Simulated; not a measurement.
## Stress against strain in Mg

```yaml
crystal:
  lattice:
    - [-1.47650, 1.47650, 1.47650]
    - [1.47650, -1.47650, 1.47650]
    - [1.47650, 1.47650, -1.47650]
  atoms:
    - { symbol: Mg, position: [0.00000, 0.00000, 0.00000] }
```

The geometry is COD entry 1538898, unchecked; take it as a test cell.

Computed with DFT, LDA, all-electron LAPW, scalar-relativistic.

The runs use a Γ-centred 19×19×19 k mesh, Fermi–Dirac smearing of 0.03 eV, basis error target 0.5 meV/atom, no spin polarisation.

The strain is applied along the Cartesian axes of the cell as listed (the other components stay zero). Fractional coordinates are held (clamped ions).

σ is the change of stress from the unstrained cell, whose pressure is 55.6 GPa (positive in compression); in σ tension is positive, so slopes are stress–strain coefficients at that pressure. In a metal the k mesh adds noise.

Only quantities that a quadratic follows smoothly over the whole series are listed; rougher ones are left out.

```tsv
εxx = εyy	σzz (GPa)	σxx (GPa)
-0.0200	-9.10	-9.24
0.0000	0.00	0.00
0.0100	3.98	4.25
0.0200	7.61	8.27
```

Task: Fit the series and read off the stiffness at zero strain.

Result: Least-squares fits y = p0 + p1 x + p2 x² to the rows give σzz (GPa): p1 = 418, p2 = -1900; σxx (GPa): p1 = 438, p2 = -1200. So 2 C12 = 418 GPa and C11 + C12 = 438 GPa.

Task: One run, at εxx = εyy = -0.0100, is withheld. Predict its row.

Result: The fits give -4.37, -4.50; the run gave -4.46, -4.43.

Cost: 5 timed runs behind this needed 7.2 to 11 s of wall time each (median 10 s), on one thread of Intel Xeon 6975P-C (Granite Rapids) or Intel Xeon Platinum 8488C (Sapphire Rapids). Launch command: `dft run input.yaml --threads 1 --pin off --max-ram 3072MiB --backend cpu --events-out ev --progress --plain --runs-dir out`. The hosts were shared, so the times are rough. The program was a development build.
